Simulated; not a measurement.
## Formation energy of Ac2Si in the antifluorite structure

Computed with an electronic-structure code (plane waves, PAW, 600 eV cutoff): PBEsol, scalar-relativistic, no spin polarisation, 8×8×8 k-mesh, Gaussian smearing of 0.05 eV; PAW files: the program's generated set soft_2.

The start was a prototype's sites filled with these elements, not a measured cell.

It takes space group Fm-3m (No. 225, cubic). The conventional cell has a = 7.431 Å, b = 7.431 Å, c = 7.431 Å, α = 90.00°, β = 90.00°, γ = 90.00°. Ac (site symmetry -43m) is surrounded by 4 Si at 3.22 Å. Si (site symmetry m-3m) is surrounded by 8 Ac at 3.22 Å. (Neighbours are counted to 15 % beyond the shortest distance.)

The elements were computed in their standard states with the same datasets, cutoff and functional (metals past bismuth relaxed, though not below 94.5 % of their measured volumes, the rest of the way estimated from pressure and bulk modulus). Total energies depend on the potentials used, so only differences within one code and one set of settings carry meaning.

Energy of the relaxed cell (3 atoms, smearing extrapolated to zero): -32339.228 eV. Elements, in eV/atom: Ac -15858.377, Si -621.493.

Q: What is the formation energy?

A: [-32339.228 − (2 × -15858.377 + 1 × -621.493)] / 3 = -0.33 eV/atom, or -32 kJ per mole of atoms.

The value is for 0 K, without zero-point energy. A negative value shows stability against the elements alone, not against other compounds or structures.

For elements this heavy, spin–orbit coupling would shift levels and gaps; it isn't included here.

Cost: 5 of the runs behind this (PBEsol single point; inputs of 3 atoms) took 3.4 to 17 s of wall time each (median 3.6 s), on 4 threads (processor not recorded). Launch command: `dft run input.yaml --threads 4 --pin off --max-ram 4096MiB --backend cpu --events-out ev --progress --plain --runs-dir out`. The program was a development build.
